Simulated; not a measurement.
A starting guess for GeMo:

```
CELL_PARAMETERS angstrom
      0.00000     2.79693     2.79693
      2.79693     0.00000     2.79693
      2.79693     2.79693     0.00000
ATOMIC_POSITIONS crystal
  Ge 0.00000 0.00000 0.00000
  Mo 0.50000 0.50000 0.50000
```

What pressure does the unnamed program at the PBE level (PAW) find here?

-22.5 GPa.

Cell and atoms are relaxed under the start's symmetry. What changes?

The volume shrinks by 22.5 % and the energy changes by -440 meV/atom; space group Fm-3m. Structure at the end of this first relaxation, on a coarse k-mesh:
```
CELL_PARAMETERS angstrom
      0.00000     2.56922     2.56922
      2.56922     0.00000     2.56922
      2.56922     2.56922     0.00000
ATOMIC_POSITIONS crystal
  Ge 0.00000 0.00000 0.00000
  Mo 0.50000 0.50000 0.50000
```

The cell is a constructed one: a structure type filled with these elements; neither database checked (COD, Materials Project) lists it. Its standing as an ambient phase is unchecked. Symmetry was held in the PBE relaxation; its stability against distortions is not shown here. No spin polarisation was allowed.

Potentials: the later of the program's two PAW sets.
